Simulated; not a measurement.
Data:

NbN (rock salt)

```xyz
2
Lattice="0.0000 2.2106 2.2106 2.2106 0.0000 2.2106 2.2106 2.2106 0.0000" Properties=species:S:1:pos:R:3 pbc="T T T"
N      0.0000     0.0000     0.0000
Nb     2.2106     2.2106     2.2106
```

Scan: atom 2 (Nb, nearest neighbour N at 2.211 Å; its periodic images, 3.1 Å or more away, move with it) is displaced along Cartesian [110], direction (0.707, 0.707, 0.000) in Cartesian axes, by s. The other atoms stay.

Calculation: PBE (plane waves to 420 eV, PAW, scalar-relativistic). k mesh 15×15×15 (Γ-centred), Fermi-Dirac smearing 0.05 eV. Energies are smeared free energies. With partly filled bands, energies and forces of such displacements shift with the k mesh and the smearing. NbN is run without spin polarisation. NbN was relaxed with its symmetry unable to fall. The PAW data are the program's earlier set. This is a high-temperature form of NbN. The zero of ΔE is the undisplaced structure.

The scan covers s from -0.660 to 0.660 Å in 11 points.

Question: Is this a single well or a double well?

Answer: A single well with its minimum at or next to zero displacement.

Question: Is the energy the same for equal positive and negative displacements?

Answer: Even: the same for both signs. With its periodic images moving along, the atom's site symmetry in this cell is m-3m.

Question: What is the energy change at s = 0.660 Å?

Answer: 2023 meV/cell.

Question: What force acts on the atom along the line at s = -0.660 Å?

Answer: 6.94 eV/Å.

Question: What is the force constant k = d²E/ds² of this move at s = 0?

Answer: 6.92 eV/Å².

(A displaced cell: forces are minus the slopes of the energy, force constants its curvatures, and phonons follow from these.)
